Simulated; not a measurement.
LaTiHO2 in space group P4/mmm (No. 123; La on 1d, Ti on 1a, O on 2f, H on 1b) at seven volumes, DFT-PBEsol with PAW potentials, shape and atoms relaxed at each. One row is withheld.

```tsv
V (Å³/atom)	P (GPa)
10.417	18.23
10.760	11.14
11.104	5.13
11.447	0.00
11.791	-4.35
12.134	-8.06
12.477	?
```

Task: Fit the shown pressures and predict the withheld one.

Result: Third-order Birch–Murnaghan: P = (3/2)B₀(x^(7/2) − x^(5/2))[1 + (3/4)(B′ − 4)(x − 1)] with x = (V₀/V)^(2/3). Least squares on the six rows gives V₀ = 11.448 Å³/atom, B₀ = 157.1 GPa, B′ = 4.37. At V = 12.477, x = 0.9442 and P = -11.21 GPa. The run itself gave -11.21 GPa.

The start of the workflow was typed in or built on a structure type; neither database checked (COD, Materials Project) lists it. Its standing as an ambient phase is unchecked. The cell was relaxed with PBEsol under the symmetry of its start; whether a distortion lowers the energy is not shown. The workflow began spin-polarised and lost its moments. Spin–orbit coupling is left out wherever it is not named.

Potentials: the earlier of the program's two PAW sets. The files were generated under PBE; for other functionals the program regenerates the frozen cores, and for LDA and PBEsol the local potential too.
